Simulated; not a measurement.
SmCo$_{5}$:
```
CELL_PARAMETERS angstrom
      4.86244     0.00000     0.00000
     -2.43122     4.21100     0.00000
      0.00000     0.00000     3.90118
ATOMIC_POSITIONS crystal
  Sm 0.00000 0.00000 0.00000
  Co 0.33333 0.66667 0.00000
  Co 0.66667 0.33333 0.00000
  Co 0.50000 0.00000 0.50000
  Co 0.50000 0.50000 0.50000
  Co 0.00000 0.50000 0.50000
```
The run started spin-polarised and ended ferrimagnetic, with the Co moments up (↑) and the Sm moment down (↓).

Relaxed with PBEsol. Special points in fractions of this cell's reciprocal vectors: Γ (0.000, 0.000, 0.000); M (0.500, 0.000, 0.000); K (0.333, 0.333, 0.000); A (0.000, 0.000, 0.500); L (0.500, 0.000, 0.500); H (0.333, 0.333, 0.500).

Task: List the band energies nearest the Fermi level at these points for PBEsol in a plane-wave PAW code.

Result: In eV from the Fermi level; about four levels below and three above (degenerate sets whole), none deeper than 8.9 eV; points with the same levels are listed once.

```tsv
k	below	above
Γ ↑	-1.28 -1.28 -0.36 -0.36 -0.32	0.76 1.58 1.60 1.60
M ↑	-1.43 -1.43 -1.36 -1.30 -0.36	0.47 1.88 2.52
K ↑	-1.12 -1.12 -0.75 -0.36	2.34 3.21 3.21
A ↑	-1.05 -1.05 -0.37 -0.37 -0.32	0.31 0.31 0.83
L ↑	-1.04 -0.57 -0.37 -0.18	0.19 2.34 2.53
H ↑	-1.39 -1.39 -1.17 -0.76 -0.76	0.48 0.48 1.01
Γ ↓	-0.05 -0.05 -0.01 -0.01	0.22 0.26 0.26
M ↓	-0.27 -0.17 -0.15 -0.02	0.01 0.21 0.23
K ↓	-0.11 -0.05 -0.05 -0.05	0.04 0.31 0.31
A ↓	-0.25 -0.25 -0.13 -0.13 -0.08	0.26 0.26 0.33
L ↓	-0.14 -0.11 -0.11 -0.02	0.09 0.13 0.21
H ↓	-0.27 -0.27 -0.15 -0.05 -0.01	0.08 0.08 0.39 0.39
```

Space group P6/mmm. The workflow started from a Materials Project entry (that database holds measured and hypothetical structures alike); the Crystallography Open Database files this formula in space group No. 191, but the cells were not matched. Its standing as an ambient phase is unchecked. The cell was relaxed with PBEsol under the symmetry of its start, which this spin order keeps; whether a distortion lowers the energy is not shown. The final state is ferrimagnetic, chosen from 4 collinear starts compared on coarse meshes (ties went to the first, and starts can fall back to one state), not a proven ground state. The 4f shell is in the valence, and the state reached may lie above the lowest one. No Hubbard U is applied. Spin–orbit coupling is left out wherever it is not named.

Potentials: the later of the program's two PAW sets.
